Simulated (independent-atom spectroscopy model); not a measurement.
Calculated for a thin film: kinematic factor at the mean atomic weight, Rutherford cross section in the laboratory frame with L'Ecuyer screening, area = atoms × cross section. Energy loss, isotope splitting and nuclear resonances are left out, resolution is ideal, and atoms about as light as the ion give no peak. Conditions: 0.2 MeV ¹H ions, scattering angle 150°.

Q: Which composition gives this spectrum?

| energy (keV) | relative intensity |
| --- | --- |
| 158.1 | 23.9 |
| 186.0 | 53.4 |
| 190.2 | 100.0 |

In this model the signal per atom, relative to the largest, is 0.0597 for the peak at 158.1, 0.534 for the peak at 186.0, 1.00 for the peak at 190.2.

A. Cr₂As₃O₈
B. CrAsO₄
C. Cr₂AsO₃
D. Cr₂As₃O₄

A: B. Assignments: 158.1 O, 186.0 Cr, 190.2 As. Intensity over signal per atom gives O 23.9/0.0597 ≈ 400, Cr 53.4/0.534 ≈ 100, As 100.0/1.00 ≈ 100, in the ratio 4 : 1 : 1.
